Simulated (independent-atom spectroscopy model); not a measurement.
Microprobe k-ratios of PrAlH₆

Material: PrAlH₆, density 3.842 g/cm³ (from a DFT-relaxed cell). k-ratios are calculated against notional pure-element standards by Monte Carlo with 8000 tracks; absorption is included, secondary fluorescence is not, and H to Be give no line.

Beam 10 keV at normal incidence, take-off angle 52.5°.

| line | mass share (%) | k-ratio | k / mass fraction | escaping fraction | mean depth (nm) |
| --- | --- | --- | --- | --- | --- |
| Pr Lα | 81.0 | 0.684 | 0.84 | 0.98 | 140 |
| Al Kα | 15.5 | 0.130 | 0.84 | 0.69 | 190 |

Run: 0.45 s of CPU time on 1 thread of Intel(R) Xeon(R) Processor @ 2.60GHz (shared host), peak memory 0.87 GiB. The time includes the standards where they had not yet been cached.
